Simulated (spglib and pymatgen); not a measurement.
SrBrF structure problem

```
CELL_PARAMETERS angstrom
      4.22393     0.00000     0.00000
      0.00000     4.22393     0.00000
      0.00000     0.00000     7.38159
ATOMIC_POSITIONS crystal
  Sr 0.00000 0.50000 0.81510
  Sr 0.50000 0.00000 0.18490
  Br 0.50000 0.00000 0.64895
  Br 0.00000 0.50000 0.35105
  F  0.50000 0.50000 0.00000
  F  0.00000 0.00000 0.00000
```

Q: Give the reciprocal lattice vectors (with 2π) and the volume of the Brillouin zone.

A: rows in 1/Å:
```
1.4875  0.0000  0.0000
0.0000  1.4875  0.0000
0.0000  0.0000  0.8512
```

Zone volume 1.883 Å⁻³.

Q: How many irreducible k-points remain of a Γ-centred 8×8×6 mesh, with time reversal?

A: 60 of 384.

Structure: Materials Project mp-23024, relaxed with DFT. Worked out with spglib and pymatgen to 0.01 Å.
